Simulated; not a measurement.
A relaxed cell of TiMo₃ is given with its symmetry left out. The cell was found from a structure generator's guess, not taken from experiment.

Level of theory: DFT PBE, scalar-relativistic, plane waves, PAW. Cutoff 420 eV, Γ-centred mesh, Gaussian smearing, no spin polarisation.

```
Ti Mo
1.0
     2.83898   -8.96004    0.00000
     2.83898    8.96004    0.00000
    -0.93992    0.00000    2.52621
Ti Mo
2 6
Cartesian
  2.8390 4.4676 0.0000
  2.8390 -4.4676 0.0000
  3.8174 -2.2495 1.2145
  0.9206 -2.2495 1.3117
  0.9206 2.2495 1.3117
  3.8174 2.2495 1.2145
  2.3690 0.0000 1.2631
  0.0000 0.0000 0.0000
```

Energies over the elements count from the elements' standard structures at the same level, with no fitted energy shifts.

**Question.** Find its symmetry and describe it.

**Answer.** C2/m (No. 12). Conventional cell: a = 5.678 Å, b = 17.920 Å, c = 2.695 Å, β = 110.4°. Ti is surrounded by 4 Ti at 2.70–2.84 Å, 4 Mo at 2.71–2.76 Å, 4 Mo at 3.16–3.21 Å and 2 Ti at 3.16 Å; Mo on a site of symmetry 1 is surrounded by 6 Mo at 2.68–2.90 Å, 2 Ti at 2.71–2.76 Å, 3 Mo at 3.12–3.21 Å, 2 Ti at 3.16–3.21 Å and 1 Mo at 3.38 Å; around Mo on a site of symmetry 2/m lie 8 Mo at 2.68–2.70 Å and 6 Mo at 3.38–3.54 Å; Mo on a second site of symmetry 2/m has 8 Mo at 2.68–2.76 Å and 4 Mo at 3.16 Å.

**Question.** What is its formation energy per atom?

**Answer.** +0.10 eV/atom. It can't be a ground state, since the elements alone are lower.

**Question.** Is it a metal?

**Answer.** Yes, bands cross the Fermi level on the 8×8×14 mesh.

The last run used an 8×8×14 mesh (in the run's order of axes) for its 8-atom cell and Gaussian smearing of 0.10 eV. This cell was reached by moving the atoms of another relaxed cell at random and relaxing again, last within the group found; it had no such test of its own.

Wall-clock times with 8 atoms in the input, where recorded: PBE single point (2 runs), 28 to 99 s each; PBE cell relaxation (2 runs), 3.1 to 16 min each. They ran on one thread of Arm Neoverse V1. Launch command: `dft run input.yaml --threads 1 --pin off --max-ram 2560MiB --backend cpu --events-out ev --progress --plain --runs-dir out`. This isn't a like-for-like benchmark. The hosts were shared, so the times are rough. The program was a development build.
